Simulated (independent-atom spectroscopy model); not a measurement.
**LaSi₄Ni₉: X-ray fluorescence**

Material: LaSi₄Ni₉, density 7.355 g/cm³ (from a DFT-relaxed cell). Simulated primary fluorescence of a thick homogeneous sample (Sherman equation, xraylib cascade cross sections); no secondary enhancement or detector response. Only a fixed set of main lines is modelled (Kα, Kβ; from Sc Lℓ, Lη, Lα, Lβ1-4,6,15, Lγ1-3; from Gd Mα and Mβ, which are rough), and Siegbahn partners within 80 eV are merged at their weighted mean. Lines under 1 keV or 0.3 % are left out.

Input settings:

```yaml
task: "xrf"
elements: ["La", "Si", "Ni"]
counts: [1, 4, 9]
density: 7.355   # g/cm^3
photon_energy: 22.163   # keV
incidence_angle: 60   # deg
take_off_angle: 40   # deg
```

Conditions: 22.163 keV photons, incidence 60°, take-off 40° from the surface.

```tsv
energy (keV)	assignment	relative intensity	depth (μm)
4.649	La Lα1,2	1.5	3.3
5.042	La Lβ1	1.1	4.1
5.143	La Lβ3	0.44	4.3
5.384	La Lβ2,15	0.34	4.8
7.472	Ni Kα1,2	100.0	6.2
8.265	Ni Kβ1,3	17.1	7.8
```

The depth is the 1/e sampling depth of each line in this geometry.

**Question.** How do the shares of the listed intensity compare with the atomic fractions?

**Answer.** Ni: 97.3 % of the intensity, 64.3 % of the atoms; La: 2.7 % of the intensity, 7.1 % of the atoms. Excitation, fluorescence yield and absorption in the matrix differ from line to line. No peak is listed for Si (not excited, outside the range or under the cut).
